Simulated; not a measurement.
Crystals of one structure type (cubic perovskite), relaxed and computed with HSE06 in a plane-wave PAW code.

| crystal | a (Å) | gap (eV) | B₀ by P(V) fit (GPa) | spin order and moments (μB) |
|---|---|---|---|---|
| SrTiO3 | 3.894 | 3.36 | 193 | not spin-polarised |
| SrVO3 | ? | ? | ? | ? |
| SrFeO3 | 3.834 | none | 166 | ferromagnetic; net 0.80 per atom; largest site about 3.6 |
| SrZrO3 | 4.137 | 4.89 | 168 | not spin-polarised |

Q: Some entries are withheld; supply them.

A: 
- SrVO3, a (Å): 3.825
- SrVO3, gap (eV): none
- SrVO3, B₀ by P(V) fit (GPa): 201
- SrVO3, spin order and moments (μB): ferromagnetic; net 0.20 per atom; largest site about 1.2

Spin orders computed, not proven ground states: SrVO3, cubic perovskite ferromagnetic; SrFeO3, cubic perovskite ferromagnetic. Standing as an ambient phase not checked: SrFeO3, cubic perovskite; SrZrO3, cubic perovskite. All cells were relaxed under the symmetry of their starts (and spin orders); stability against distortions was not tested throughout. Rows with no word on spin ran without spin polarisation. Spin–orbit coupling is left out wherever it is not named.

Potentials: the later of the program's two PAW sets.
